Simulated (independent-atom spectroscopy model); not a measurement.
# Mg₃MnH₇: X-ray fluorescence

Material: Mg₃MnH₇, density 2.357 g/cm³ (from a DFT-relaxed cell). Calculated with the Sherman equation for a thick sample under monochromatic light: primary fluorescence only, ideal detector. Only a fixed set of main lines is modelled (Kα, Kβ; from Sc Lℓ, Lη, Lα, Lβ1-4,6,15, Lγ1-3; from Gd Mα and Mβ, which are rough), and Siegbahn partners within 80 eV are merged at their weighted mean. Lines under 1 keV or 0.3 % are left out.

Conditions: 22.163 keV photons, incidence 45°, take-off 45° from the surface.

```tsv
energy (keV)	assignment	relative intensity	depth (μm)
5.895	Mn Kα1,2	100.0	32
6.490	Mn Kβ1,3	17.1	41
```

The depth is the 1/e sampling depth of each line in this geometry.

No peak is listed for Mg, H: its lines are not excited, lie outside the range or fall under the cut.
